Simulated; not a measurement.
The relaxed structure here is a generated cell of Te2Mo: the first start was made by placing the elements on the sites of a structure type, and the end was not matched to a known phase here, so it may be hypothetical. Known forms of Te2Mo include space group No. 194.

One stationary structure of Te₂Mo. Space group P4₂/mnm (No. 136). Calculation: r2SCAN (plane waves to 500 eV, PAW, scalar-relativistic).

Space group P4₂/mnm (No. 136); a = 6.628 Å, b = 6.628 Å, c = 3.649 Å, α = 90.00°, β = 90.00°, γ = 90.00°

```tsv
atom	site	symmetry	x	y	z
Mo	2a	m.mm	0.0000	0.0000	0.0000
Te	4g	m.2m	0.2132	0.2132	0.5000
```

- Volume per atom: 26.72 Å³
- Band gap: no gap (metallic)
- Density of states at the Fermi level: about 0.80 states/eV/atom (0.05 eV Fermi–Dirac broadening, 7×7×13 k-mesh)
- Shortest distances: Mo–Te 2.69 Å
- k-mesh: 7×7×13

Band energies at high-symmetry points (eV from the Fermi level; labels of this space group; no spin-orbit coupling), from −5 eV up to 3.6 eV:

```
point                                                                                                         energies
-----  ---------------------------------------------------------------------------------------------------------------
Γ               -4.81 -3.99 -3.99 -3.07 -3.07 -1.80 -1.73 -1.32 -1.19 -0.65 -0.65 -0.04 -0.04 0.94 0.99 1.04 1.06 3.32
X      -4.06 -4.06 -3.82 -3.82 -3.00 -3.00 -1.55 -1.55 -1.42 -1.42 -0.42 -0.42 0.58 0.58 0.80 0.80 3.29 3.29 3.34 3.34
M              -3.44 -3.44 -3.30 -3.30 -3.11 -3.11 -1.82 -1.82 -1.76 -1.76 -0.64 -0.64 -0.24 -0.24 1.47 1.47 2.15 2.15
Z        -4.66 -4.66 -4.52 -4.52 -3.82 -3.82 -3.04 -3.04 -2.48 -2.48 0.15 0.15 0.79 0.79 0.91 0.91 1.41 1.41 3.13 3.13
R                -4.67 -4.67 -4.50 -4.50 -3.07 -3.07 -3.00 -3.00 -1.41 -1.41 -1.28 -1.28 0.69 0.69 1.14 1.14 1.43 1.43
A                    -3.83 -3.83 -3.78 -3.78 -2.19 -2.19 -1.37 -1.37 0.01 0.01 0.09 0.09 0.72 0.72 2.72 2.72 3.44 3.44
```

The calculation was run without spin polarisation, so it does not tell whether a magnetic state lies lower.

The run could not lose the symmetry of its start: the end is stationary, and may be a saddle point rather than a minimum.
